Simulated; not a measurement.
**Fields on a plane of hypothetical SiO2 (space group Cmce)**

```
SiO2
1.0
    1.33941    -2.31970     0.00000
    1.33941     2.31970     0.00000
    0.00000     0.00000    10.94161
Si O
2 4
Cartesian
  1.33941   0.00000   5.47080
  0.00000   0.00000   0.00000
  1.33941  -0.77320  10.02935
  1.33941   1.54650   6.38306
  1.33941   0.77320   0.91226
  1.33941  -1.54650   4.55854
```

The slice is a (001) plane (indices of the conventional cell) through the point (0.667, 0.333, 0.917) (fractional), spanned by u = [100] and v = [120] in vectors of this cell: u (2.68 Å) and v (4.64 Å, at 90° to u). It covers one period; positions are fractions (u, v).

Atoms on it: O at (0.00, 0.00); O at (0.50, 0.50). Other atoms lie within 1 Å of the plane.

Computed with PBEsol (plane waves to 420 eV, PAW, scalar-relativistic). k mesh 11×11×3. These are valence fields of a PAW run, semicore shells included where kept as valence: close to a nucleus they are smooth pseudo fields. SiO2 was placed on the given prototype; in this space group it isn't among the measured cells at hand, so it is a hypothetical phase, unless it forms under other conditions; the measured ambient cells at hand have space group No. 92 or 136 or 152 or 180. SiO2 was relaxed with its symmetry unable to fall. The relaxation of SiO2 began in Pnma and ended in this group.

| v \ u | 0.00 | 0.14 | 0.29 | 0.43 | 0.57 | 0.71 | 0.86 |
|---|---|---|---|---|---|---|---|
| 0.88 | 0.78 | 0.81 | 0.70 | 0.28 | 0.27 | 0.70 | 0.81 |
| 0.75 | 0.14 | 0.11 | 0.15 | 0.39 | 0.39 | 0.15 | 0.11 |
| 0.62 | 0.03 | 0.19 | 0.68 | 0.83 | 0.83 | 0.68 | 0.19 |
| 0.50 | 0.12 | 0.56 | 0.81 | x | x | 0.81 | 0.56 |
| 0.38 | 0.19 | 0.51 | 0.79 | 0.79 | 0.79 | 0.79 | 0.51 |
| 0.25 | 0.45 | 0.25 | 0.11 | 0.13 | 0.13 | 0.11 | 0.25 |
| 0.12 | 0.84 | 0.79 | 0.45 | 0.06 | 0.06 | 0.45 | 0.79 |
| 0.00 | x | x | 0.77 | 0.24 | 0.24 | 0.77 | x |

Values: electron localisation function (ELF). Points within 0.4 Å of a nucleus are blanked (x), as the pseudised field means little there.

```
|xxxxxxxxxx--::::----xxxxxxxx|
|xxxxxxxx--..      ..--xxxxxx|
|xxxxxx--::          ::--xxxx|
|xxxx**==::          ::==++xx|
|%%##**++::          ::++####|
|@@@@%%**==..      ..==**%%@@|
|@@@@%%##++--::..::==++##%%@@|
|@@@@@@%%**++xxxxxx++**%%@@@@|
|@@@@@@%%++xxxxxxxxxx**##@@@@|
|@@@@%%##xxxxxxxxxxxxxx##%%@@|
|######xxxxxxxxxxxxxxxxxx####|
|++++++xxxxxxxxxxxxxxxxxx++++|
|::----xxxxxxxxxxxxxxxxxx--::|
|    ..--xxxxxxxxxxxxxx--..  |
|      ::--xxxxxxxxxx--::    |
|      ::==++xxxxxx**==::    |
|      ::++####%%##**++::    |
|    ..==**%%@@@@@@%%**==..  |
|..::==++##%%@@@@@@%%##++--::|
|xxxx++**%%@@@@@@@@@@%%**++xx|
|xxxxxx**##@@@@@@@@@@%%++xxxx|
|xxxxxxxx##%%@@@@@@%%##xxxxxx|
|xxxxxxxxxx##########xxxxxxxx|
|xxxxxxxxxx++++++++++xxxxxxxx|
```
Scale: ten equal steps from -3.00 (start of ' ') to 5.82 (end of '@'), in the order ' .:-=+*#%@'. Values: electrostatic potential energy of an electron, from the cell's mean, in eV. The map has 14 points along u (two characters each, u = 0 at the left) and 24 along v (v = 0 in the bottom row). Points within 0.8 Å of a nucleus are blanked (x), as the pseudised field means little there. Values under -3 eV are set to -3. The zero, the cell's mean, hangs on the PAW cores.
